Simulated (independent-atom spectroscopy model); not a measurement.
Simulated microprobe data: single-scattering Monte Carlo (8000 tracks, Dirac elastic cross sections, Joy-Luo stopping), k-ratios against notional pure-element standards, absorption on the way out, no fluorescence or Coster-Kronig feeding. H to Be give no line.

Q: At 20 keV and take-off angle 40° a compound of density 4.647 g/cm³ gives the k-ratios In Lα 0.190, Ga Kα 0.128, Ag Lα 0.349, S Kα 0.215. It holds only these elements. What is its simplest formula?

A: The composition follows by iterating the matrix correction: InGaAg₂S₄, with mass fractions In 21.7 %, Ga 13.2 %, Ag 40.8 %, S 24.3 %. The matrix corrections, mass fraction over k-ratio, are In 1.14, Ga 1.03, Ag 1.17, S 1.13; the escaping fractions of the generated X-rays are In 0.79, Ga 0.97, Ag 0.74, S 0.69.

Run: 0.96 s of CPU time on 1 thread of Intel(R) Xeon(R) Processor @ 2.60GHz (shared host), peak memory 0.87 GiB. The time includes the standards where they had not yet been cached.
